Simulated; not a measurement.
Relaxed BaTiO$_{3}$ (cubic perovskite):

```yaml
crystal:
  lattice:
    - [8.03847, 0.00000, 0.00000]
    - [0.00000, 4.01924, 0.00000]
    - [0.00000, 0.00000, 4.01924]
  atoms:
    - { symbol: Ba, position: [0.00000, 0.00000, 0.00000] }
    - { symbol: Ba, position: [0.50000, 0.00000, 0.00000] }
    - { symbol: Ti, position: [0.25000, 0.50000, 0.50000] }
    - { symbol: Ti, position: [0.75000, 0.50000, 0.50000] }
    - { symbol: O, position: [0.00000, 0.50000, 0.50000] }
    - { symbol: O, position: [0.50000, 0.50000, 0.50000] }
    - { symbol: O, position: [0.25000, 0.50000, 0.00000] }
    - { symbol: O, position: [0.75000, 0.50000, 0.00000] }
    - { symbol: O, position: [0.25000, 0.00000, 0.50000] }
    - { symbol: O, position: [0.75000, 0.00000, 0.50000] }
```

A phonon eigenvector at X = (0.5, 0.0, 0.0) is frozen into this cell: atom i moves by Q times the vector below, so Q is the largest atomic displacement, in Å. The cell is held. It is one choice among 2 degenerate patterns. (q is in reciprocal vectors of the primitive cell; the cell shown is doubled to hold the pattern.)

| atom | x | y | z |
|---|---|---|---|
| Ti3 | 0.000 | 0.000 | 0.835 |
| Ti4 | 0.000 | 0.000 | -0.835 |
| O7 | 0.000 | 0.000 | -1.000 |
| O8 | 0.000 | 0.000 | 1.000 |
| O9 | 0.000 | 0.000 | -0.474 |
| O10 | 0.000 | 0.000 | 0.474 |

Atoms not listed stay in place.

Level of theory: PBE (plane waves to 420 eV, PAW, scalar-relativistic). k mesh 4×8×8 (Γ-centred), Fermi-Dirac smearing 0.05 eV. The energy includes the smearing's −TS. Left out: 2 of 13 points, with atoms too close for the PAW data. BaTiO3 is run without spin polarisation. BaTiO3 was relaxed with its symmetry unable to fall. This is a high-temperature form of BaTiO3. ΔE is measured from the undisplaced structure.

```tsv
Q (Å)	ΔE (meV/cell)
-0.1467	withheld
-0.1173	3.2
-0.0880	-28.4
-0.0587	-22.7
-0.0293	-7.2
0.0000	0.0
0.0293	-7.2
0.0587	-22.7
0.0880	-28.4
0.1173	3.2
0.1467	withheld
```

### Question
Fit an even polynomial form (powers 2, 4, 6) to the given rows and predict ΔE at Q = 0.1467.

### Answer
Least squares on the 9 given rows: ΔE = (-9006)·Q² + (712500)·Q⁴ + (-2984000)·Q⁶, in meV/cell with Q in Å; root-mean-square residual 0.00 meV/cell. At 0.1467 the fit gives 106.4 meV/cell; the calculation gives 108.3 meV/cell, so the extrapolation is off by -1.9 (-1.8 %). The quadratic term alone would give -193.8 meV/cell: it is negative, as the undisplaced cell is unstable along this move.

(A displaced cell: forces are minus the slopes of the energy, force constants its curvatures, and phonons follow from these.)
